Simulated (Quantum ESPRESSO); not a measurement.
Band energies of MoSeS

```
CELL_PARAMETERS angstrom
      3.22006     0.00000     0.00000
     -1.61003     2.78866     0.00000
      0.00000     0.00000    12.46669
ATOMIC_POSITIONS crystal
  S  0.33333 0.66667 0.38606
  S  0.66667 0.33333 0.61394
  Se 0.66667 0.33333 0.87333
  Se 0.33333 0.66667 0.12667
  Mo 0.00000 0.00000 0.26354
  Mo 0.00000 0.00000 0.73646
```

norm-conserving PBEsol (Quantum ESPRESSO, 86 Ry, with spin-orbit coupling); path ΓMKΓALHA,LM,KH; energies in eV from the valence-band maximum.

```csv
k (1/Å),point,band 72,band 73,band 74,band 75,band 76,band 77,band 78,band 79
0.00,Γ,0.00,1.85,1.85,1.95,1.95,2.07,2.07,2.18
0.56,,-1.21,0.71,0.71,1.40,1.40,1.64,1.64,1.69
1.13,M,-1.27,1.30,1.30,1.35,1.35,1.69,1.69,1.76
1.78,K,-0.77,0.77,0.77,0.82,0.82,1.94,1.94,1.96
2.33,,-1.42,0.50,0.50,1.32,1.32,1.49,1.49,1.72
2.89,,-0.20,1.78,1.78,1.89,1.89,1.94,1.94,2.03
3.08,Γ,0.00,1.85,1.85,1.95,1.95,2.07,2.07,2.18
3.08,A,-0.04,1.89,1.89,1.96,1.96,1.99,1.99,2.15
3.24,,-0.17,1.84,1.84,1.88,1.88,1.99,1.99,2.06
3.72,,-1.40,0.92,0.92,1.29,1.29,1.40,1.40,1.43
4.20,L,-1.29,1.31,1.31,1.32,1.32,1.58,1.58,1.79
4.69,,-0.85,0.91,0.91,0.98,0.98,1.70,1.70,1.88
4.85,H,-0.75,0.78,0.78,0.82,0.82,1.67,1.67,1.71
5.18,,-1.19,0.95,0.95,1.24,1.24,1.71,1.71,1.83
5.67,,-1.05,1.00,1.00,1.28,1.28,1.52,1.52,1.54
6.16,A,-0.04,1.89,1.89,1.96,1.96,1.99,1.99,2.15
6.16,L,-1.29,1.31,1.31,1.32,1.32,1.58,1.58,1.79
6.41,M,-1.27,1.30,1.30,1.35,1.35,1.69,1.69,1.76
6.41,K,-0.77,0.77,0.77,0.82,0.82,1.94,1.94,1.96
6.66,H,-0.75,0.78,0.78,0.82,0.82,1.67,1.67,1.71
```

The PBEsol gap is indirect, 0.50 eV, from Γ to 43 % of the way from K to Γ; the smallest direct gap is 1.53 eV.

Geometry relaxed with PBE+D3(BJ).

The structure is a Materials Project entry; no match was found in the copy of COD used, and its stability was not checked.
